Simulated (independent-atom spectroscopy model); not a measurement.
# Microprobe k-ratios of Ba₂PdO₃

Material: Ba₂PdO₃, density 6.828 g/cm³ (from a cell in the Crystallography Open Database). k-ratios are calculated against notional pure-element standards by Monte Carlo with 8000 tracks; absorption is included, secondary fluorescence is not, and H to Be give no line. Absorption of lines under 1 keV comes from tables that are poor there, so their k-ratios are uncertain by tens of per cent; lines near an edge of the matrix are ill-defined too.

Beam 10 keV at normal incidence, take-off angle 40°.

```
 line  mass share (%)  k-ratio  k / mass fraction  escaping fraction  mean depth (nm)
Ba Lα            64.0    0.573               0.90               0.96               96
Pd Lα            24.8    0.237               0.96               0.91              120
 O Kα            11.2   0.0856               0.77               0.44              150
```

Run: 0.58 s of CPU time on 1 thread of Intel(R) Xeon(R) Processor @ 2.60GHz (shared host), peak memory 0.87 GiB. The time includes the standards where they had not yet been cached.
